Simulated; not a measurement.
## Stability checks on a candidate for BPd5

It was reached by relaxing an invented guess, and it needn't be the stable form of this composition.

Method: DFT PBE, scalar-relativistic, plane waves, PAW. Plane waves to 420 eV, a 10×10×10 mesh through Γ for the 6-atom cell and 0.10 eV Gaussian smearing; no spin polarisation.

```cif
data_structure
_symmetry_space_group_name_H-M 'P 1'
_symmetry_Int_Tables_number 1
_cell_length_a 4.9662
_cell_length_b 4.9662
_cell_length_c 4.9662
_cell_angle_alpha 100.548
_cell_angle_beta 100.548
_cell_angle_gamma 129.337
_cell_volume 85.62
loop_
_atom_site_label
_atom_site_type_symbol
_atom_site_fract_x
_atom_site_fract_y
_atom_site_fract_z
_atom_site_occupancy
B1 B 0.50000 0.50000 0.00000 1
Pd1 Pd 0.40057 0.19308 0.59365 1
Pd2 Pd 0.59943 0.80692 0.40635 1
Pd3 Pd 0.19308 0.59943 0.79252 1
Pd4 Pd 0.80692 0.40057 0.20748 1
Pd5 Pd 0.00000 0.00000 0.00000 1
```

Energies over the elements count from the elements' standard structures at the same level, with no fitted energy shifts.

Task: These tests were run: energy against the elements; phonons on a 2×2×2 q mesh. What do they show?

Result:

```csv
test,result
energy against the elements,−0.19 eV/atom
phonons on a 2×2×2 q mesh,no imaginary mode on the mesh
```

It fails none of these tests. Whether a mixture of other phases lies lower isn't tested here.

The run for the phonons used a 10×10×10 k mesh and Fermi–Dirac smearing of 0.15 eV.

Wall-clock times, where recorded: PBE single point (2 runs, 6 atoms), 1.8 to 8.2 s each; PBE cell relaxation (6 atoms), 38 s; PBE phonon run, 35 min. They ran on 4 threads of Arm Neoverse V2. Launch command: `dft run input.yaml --threads 4 --pin off --max-ram 8192MiB --backend cpu --events-out ev --progress --plain --runs-dir out`. This isn't a like-for-like benchmark. The hosts were shared, so the times are rough. The program was a development build.
